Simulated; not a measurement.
AlN (rock salt) was relaxed and computed twice (plane waves, PAW), once with LDA and once with r²SCAN.

```json
[
 {"": "cell", "run 1": "a = 4.011 Å, b = 4.011 Å, c = 4.011 Å, α = 90.00°, β = 90.00°, γ = 90.00°", "run 2": "a = b = c = 4.038 Å, α = β = γ = 90.00°"},
 {"": "gap (eV)", "run 1": "4.71", "run 2": "5.52"},
 {"": "ΔH_f (eV/atom)", "run 1": "-1.57", "run 2": "-1.46"},
 {"": "B₀ by P(V) fit (GPa)", "run 1": "277", "run 2": "276"},
 {"": "electron conductivity mass (mₑ)", "run 1": "0.40", "run 2": "0.39"}
]
```

Q: Which run used which functional?

A: Run 1 is LDA, run 2 is r²SCAN.

Not the usual ambient phase: AlN, rock salt. All cells were relaxed under the symmetry of their starts (and spin orders); stability against distortions was not tested throughout.

Potentials: the later of the program's two PAW sets.

The program is a plane-wave DFT code.

Formation energies count from the lowest solids of the elements computed at the same level, not from gases.
